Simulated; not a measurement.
## Calculated electric field gradients for SnSe2 under strain

The cell is a COD entry, relaxed with PBE at fixed cell and then changed (z compressed by 3 %, ions relaxed).

```xyz
3
Lattice="3.8110 0.0000 0.0000 -1.9055 3.3004 0.0000 0.0000 0.0000 5.9519" Properties=species:S:1:pos:R:3 pbc="T T T"
Sn    0.0000    0.0000    0.0000
Se    0.0000    2.2003    1.5989
Se    1.9055    1.1001    4.3530
```

Atoms are numbered from 1 in the order listed; like atoms form one site, named after its first atom.

Level of theory: DFT, PBE, plane waves and PAW, scalar-relativistic, 420 eV cutoff, Γ-centred 13×13×7 k-points, Fermi–Dirac smearing 0.02 eV.

V_zz is the principal component of the electric field gradient with the largest magnitude, η = (V_xx − V_yy)/V_zz and C_Q = eQV_zz/h.

Task: Give the quadrupolar parameters of the distinct sites.

Result: 

| site | atoms (order as listed) | first shell | V_zz (10²¹ V/m²) | η | C_Q (MHz) |
| --- | --- | --- | --- | --- | --- |
| Sn | 1 | 6 Se at 2.72 Å | 0.066 | 0.00 | – |
| Se | 2, 3 | 3 Sn at 2.72 Å | -4.67 | 0.00 | – |

An axis of threefold or higher order runs through Sn and Se, so V_zz lies along it and η is zero.

Sn, Se have no stable isotope with a ground-state quadrupole moment in the table, so no C_Q is given.

Without spin–orbit coupling (the program notes it for Sn) the gradients can shift by some per cent, and by up to a factor of two, as the program warns. With a gap of 0.4 eV on this mesh, the gradients can still move by some per cent as the k-mesh gets denser.

The relaxation (4 steps) took 52 s of wall time (52 s of CPU time) and 0.54 GiB at its peak, on 1 thread of Arm Neoverse V2 (aarch64; 8 cores open to the job, memory cap 3.0 GiB, no GPU), a shared host with a load of 0.6 a core.
